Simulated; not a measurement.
hypothetical BeTe (rock salt)

```
BeTe
1.0
    0.00000     2.68504     2.68504
    2.68504     0.00000     2.68504
    2.68504     2.68504     0.00000
Te Be
1 1
Direct
  0.00000   0.00000   0.00000
  0.50000   0.50000   0.50000
```

Two coordinates are scanned: the volume, and the ratio of the stretch along z (the conventional c axis) to the stretch across it. Atoms keep their fractional coordinates.

These are r2SCAN (plane waves to 500 eV, PAW, scalar-relativistic) values and carry that method's errors. k mesh 15×15×15 (Γ-centred), Fermi-Dirac smearing 0.05 eV. Stress and pressure are positive under compression. With partly filled bands, the response to shear is sensitive to the k mesh, so small differences along c/a are uncertain. BeTe was placed on the rocksalt prototype; in this space group it isn't among the measured cells at hand, so it is a hypothetical phase, unless it forms under other conditions; the measured ambient cells at hand have space group No. 216. BeTe was relaxed with its symmetry unable to fall. Spin-orbit coupling is left out, though Te is heavy.

At one point of the scan the stress tensor (GPa) is:

```
    1.0      0.0      0.0
    0.0      1.0      0.0
    0.0      0.0     -1.4
```

Which point is it?
A. V/V₀ = 1.000, (c/a)/(c/a)₀ = 1.040
B. V/V₀ = 0.960, (c/a)/(c/a)₀ = 1.020
C. V/V₀ = 1.020, (c/a)/(c/a)₀ = 1.040
D. V/V₀ = 0.960, (c/a)/(c/a)₀ = 1.040

A, V/V₀ = 1.000, (c/a)/(c/a)₀ = 1.040

(Under strain, the slope of the energy per volume gives the stress and its curvature an elastic modulus.)
